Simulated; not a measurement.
TiPbO3:
```cif
data_O3PbTi
_chemical_formula_sum 'Pb1 Ti1 O3'
_space_group_name_H-M_alt 'Pm-3m'
_space_group_IT_number 221
_space_group_name_Hall '-P 4 2 3'
_cell_length_a 3.91928
_cell_length_b 3.91928
_cell_length_c 3.91928
_cell_angle_alpha 90.000
_cell_angle_beta 90.000
_cell_angle_gamma 90.000
loop_
_atom_site_label
_atom_site_type_symbol
_atom_site_symmetry_multiplicity
_atom_site_Wyckoff_symbol
_atom_site_fract_x
_atom_site_fract_y
_atom_site_fract_z
_atom_site_occupancy
Pb1 Pb 1 a 0.00000 0.00000 0.00000 1
Ti1 Ti 1 b 0.50000 0.50000 0.50000 1
O1 O 3 c 0.00000 0.50000 0.50000 1
```

Relaxed with PBEsol. PBEsol in a plane-wave PAW code gives a gap of 1.57 eV.

Task: What gap does HSE06 give on the same cell (PAW)?

Result: 2.70 eV, 1.13 eV more. The hybrid was solved on a coarser mesh and at special points; its gap is the smallest among all of these.

| k | v1 PBEsol | c1 PBEsol | v1 HSE06 | c1 HSE06 |
|---|---|---|---|---|
| Γ | -1.07 | 1.57 | -1.47 | 2.70 |
| R | -0.47 | 3.67 | [?] | [?] |
| M | -0.42 | 3.35 | [?] | [?] |
| X | 0.00 | 1.57 | 0.00 | 2.71 |

Task: Top valence (v1) and lowest conduction level (c1) in eV from each method's valence maximum (which need not be a listed point): supply the withheld HSE06 values.

Result: 
- M, v1 HSE06: -0.74
- M, c1 HSE06: 4.63
- R, v1 HSE06: -0.79
- R, c1 HSE06: 5.04

Cost on shared cores: the PBEsol run (SCF on a 7×7×7 mesh, then bands and DOS) around 19 core-seconds (rough), the HSE06 run (SCF on 4×4×4, then a few points) roughly 90 core-seconds; the tasks are unlike.

This is a known high-temperature phase of the composition, computed here at zero pressure and temperature. The cell was relaxed with PBEsol under the symmetry of its start; whether a distortion lowers the energy is not shown. No spin polarisation was allowed. Spin–orbit coupling is left out wherever it is not named.

Potentials: the later of the program's two PAW sets.
